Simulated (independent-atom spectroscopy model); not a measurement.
**X-ray fluorescence of GePdS₃**

Material: GePdS₃, density 4.006 g/cm³ (from a DFT-relaxed cell). Calculated with the Sherman equation for a thick sample under monochromatic light: primary fluorescence only, ideal detector. Only a fixed set of main lines is modelled (Kα, Kβ; from Sc Lℓ, Lη, Lα, Lβ1-4,6,15, Lγ1-3; from Gd Mα and Mβ, which are rough), and Siegbahn partners within 80 eV are merged at their weighted mean. Lines under 1 keV or 0.3 % are left out.

Conditions: 17.479 keV photons, incidence 45°, take-off 45° from the surface.

```
energy (keV)  assignment  relative intensity  depth (μm)
       2.307     S Kα1,2                0.37         1.8
       9.876    Ge Kα1,2               100.0          17
      10.980    Ge Kβ1,3                17.5          21
      11.101      Ge Kβ2                0.39          22
```

The depth is the 1/e sampling depth of each line in this geometry.

No peak is listed for Pd: its lines are not excited, lie outside the range or fall under the cut.
